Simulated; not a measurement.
LaB (rock salt, Fm-3m), a = 5.5748 Å, b = 5.5748 Å, c = 5.5748 Å, α = 90.00°, β = 90.00°, γ = 90.00°; the cell used has 2 atoms.

Relaxed with PBEsol.

### Question
Which orbitals make up the states near the Fermi level in PBEsol in a plane-wave PAW code?

### Answer
Within 0.5 eV of the Fermi level: B 2p 46 %, La 5d 43 %. Projections are on Löwdin-orthogonalised atomic valence shells; empty p or d shells of many metals are not among them.

### Question
Tabulate the density of states.

### Answer
States/eV per cell of 2 atoms, in 0.25 eV bins, energy from the Fermi level.

| E (eV) | total | La 4f | La 5d | B 2p |
|---|---|---|---|---|
| -7.85 | 0.00 | 0.00 | 0.00 | 0.00 |
| -7.60 | 0.00 | 0.00 | 0.00 | 0.00 |
| -7.35 | 0.00 | 0.00 | 0.00 | 0.00 |
| -7.10 | 0.00 | 0.00 | 0.00 | 0.00 |
| -6.85 | 0.00 | 0.00 | 0.00 | 0.00 |
| -6.60 | 0.00 | 0.00 | 0.00 | 0.00 |
| -6.35 | 0.03 | 0.00 | 0.00 | 0.00 |
| -6.10 | 0.10 | 0.00 | 0.00 | 0.00 |
| -5.85 | 0.24 | 0.00 | 0.05 | 0.00 |
| -5.60 | 0.65 | 0.00 | 0.21 | 0.01 |
| -5.35 | 1.16 | 0.01 | 0.35 | 0.01 |
| -5.10 | 1.57 | 0.02 | 0.48 | 0.02 |
| -4.85 | 1.54 | 0.03 | 0.43 | 0.02 |
| -4.60 | 1.38 | 0.03 | 0.33 | 0.02 |
| -4.35 | 0.80 | 0.02 | 0.16 | 0.01 |
| -4.10 | 0.37 | 0.01 | 0.05 | 0.01 |
| -3.85 | 0.16 | 0.01 | 0.01 | 0.00 |
| -3.60 | 0.01 | 0.00 | 0.00 | 0.00 |
| -3.35 | 0.00 | 0.00 | 0.00 | 0.00 |
| -3.10 | 0.00 | 0.00 | 0.00 | 0.00 |
| -2.85 | 0.00 | 0.00 | 0.00 | 0.00 |
| -2.60 | 0.02 | 0.00 | 0.01 | 0.01 |
| -2.35 | 0.19 | 0.00 | 0.07 | 0.07 |
| -2.10 | 0.40 | 0.01 | 0.16 | 0.16 |
| -1.85 | 0.74 | 0.02 | 0.28 | 0.32 |
| -1.60 | 1.15 | 0.03 | 0.42 | 0.51 |
| -1.35 | 1.24 | 0.04 | 0.44 | 0.57 |
| -1.10 | 1.32 | 0.06 | 0.44 | 0.63 |
| -0.85 | 1.39 | 0.05 | 0.52 | 0.67 |
| -0.60 | 2.43 | 0.08 | 1.02 | 1.19 |
| -0.35 | 3.09 | 0.11 | 1.43 | 1.37 |
| -0.10 | 4.70 | 0.18 | 2.15 | 2.03 |
| 0.15 | 3.60 | 0.19 | 1.48 | 1.66 |
| 0.40 | 1.84 | 0.18 | 0.57 | 0.96 |
| 0.65 | 1.20 | 0.18 | 0.27 | 0.67 |
| 0.90 | 0.61 | 0.15 | 0.10 | 0.33 |
| 1.15 | 0.53 | 0.16 | 0.10 | 0.25 |
| 1.40 | 0.86 | 0.29 | 0.24 | 0.30 |
| 1.65 | 1.01 | 0.39 | 0.35 | 0.23 |
| 1.90 | 1.40 | 0.65 | 0.50 | 0.21 |
| 2.15 | 1.53 | 0.86 | 0.45 | 0.17 |
| 2.40 | 2.08 | 1.29 | 0.60 | 0.13 |
| 2.65 | 2.60 | 1.82 | 0.64 | 0.06 |
| 2.90 | 8.30 | 7.42 | 0.70 | 0.04 |
| 3.15 | 11.47 | 11.06 | 0.30 | 0.04 |

The start of the workflow was typed in or built on a structure type; neither database checked (COD, Materials Project) lists it. Its standing as an ambient phase is unchecked. Symmetry was held in the PBEsol relaxation. At this level the phase is mechanically unstable. Its formation energy is positive at this level, so the cell may be metastable or incomplete. Spin–orbit coupling is left out wherever it is not named.

Potentials: the earlier of the program's two PAW sets. The files were generated under PBE; for other functionals the program regenerates the frozen cores, and for LDA and PBEsol the local potential too.
